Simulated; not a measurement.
B (fcc (Cu type), Fm-3m) at seven volumes, plane-wave PAW PBEsol, scaled uniformly. One row is withheld.

```json
[
 {"V (Å³/atom)": "5.296", "P (GPa)": "31.63"},
 {"V (Å³/atom)": "5.471", "P (GPa)": "19.66"},
 {"V (Å³/atom)": "5.646", "P (GPa)": "9.14"},
 {"V (Å³/atom)": "5.820", "P (GPa)": "0.00"},
 {"V (Å³/atom)": "5.995", "P (GPa)": "?"},
 {"V (Å³/atom)": "6.169", "P (GPa)": "-14.36"},
 {"V (Å³/atom)": "6.344", "P (GPa)": "-20.23"}
]
```

**Question.** Fit the shown pressures and predict the withheld one.

**Answer.** P = (3/2)B₀(x^(7/2) − x^(5/2))[1 + (3/4)(B′ − 4)(x − 1)] with x = (V₀/V)^(2/3). Least squares on the six rows gives V₀ = 5.823 Å³/atom, B₀ = 278 GPa, B′ = 3.86. At V = 5.995, x = 0.9808 and P = -7.65 GPa. The run itself gave -7.73 GPa.

A made-up cell: these elements were put on the sites of a structure type; neither database checked (COD, Materials Project) lists it. It is not the phase usual at ambient conditions (space group No. 166). The cell was relaxed with PBEsol under the symmetry of its start. At this level the phase is mechanically unstable.

Potentials: the earlier of the program's two PAW sets. The files were generated under PBE; for other functionals the program regenerates the frozen cores, and for LDA and PBEsol the local potential too.
